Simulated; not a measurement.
## Profile along the B–B line in FeW2B2 (space group Immm)

FeW$_{2}$B$_{2}$ (space group Immm)

```xyz
5
Lattice="-1.5611 2.3136 3.5767 1.5611 -2.3136 3.5767 1.5611 2.3136 -3.5767" Properties=species:S:1:pos:R:3 pbc="T T T"
Fe     0.0000     0.0000     0.0000
B      0.0000     0.9165     3.5767
B      1.5611     1.3971     0.0000
W      0.0000     2.3136     1.4508
W      1.5611     0.0000     2.1259
```

Fields along a shortest B–B line of a (001) plane (1.83 Å), from B to B, interpolated on the slice's grid (step about 0.1 Å). The numbers are results of r2SCAN (plane waves to 500 eV, PAW, scalar-relativistic), not measurements. k mesh 13×13×13. These are valence fields of a PAW run, semicore shells included where kept as valence: close to a nucleus they are smooth pseudo fields. FeW2B2 was relaxed with its symmetry unable to fall. Relaxed FeW2B2 ends ferromagnetic. Spin-orbit coupling is left out, though W is heavy. This structure of FeW2B2 comes from the Materials Project and wasn't matched to a measured cell, so whether it has been observed is unchecked. The magnetic order is the one the run started from; other orders were not tried.

```csv
distance from B (Å),valence electron density (e/Å³),"spin density, up minus down (e/Å³)",electron localisation function,ELF of the up spins,ELF of the down spins
0.00,0.22,0.00,x,x,x
0.09,0.26,0.00,x,x,x
0.18,0.37,0.00,x,x,x
0.27,0.51,0.00,x,x,x
0.37,0.63,0.00,x,x,x
0.46,0.71,0.00,0.31,0.30,0.31
0.55,0.74,0.00,0.48,0.48,0.49
0.64,0.73,0.00,0.62,0.61,0.62
0.73,0.71,0.00,0.69,0.68,0.70
0.82,0.69,0.00,0.72,0.72,0.73
0.92,0.69,0.00,0.73,0.72,0.73
1.01,0.69,0.00,0.72,0.72,0.73
1.10,0.71,0.00,0.69,0.68,0.70
1.19,0.73,0.00,0.62,0.61,0.62
1.28,0.74,0.00,0.49,0.48,0.49
1.37,0.71,0.00,0.31,0.30,0.31
1.46,0.63,0.00,x,x,x
1.56,0.51,0.00,x,x,x
1.65,0.36,0.00,x,x,x
1.74,0.26,0.00,x,x,x
1.83,0.23,0.00,x,x,x
```

x: too close to a nucleus for the ELF to mean much.

Density on the B–B line (1.83 Å) at its midpoint: 0.69 e/Å³. ELF at that point: 0.7. ELF maximum in the middle third of the B–B line: 0.73, 0.9 Å from B.
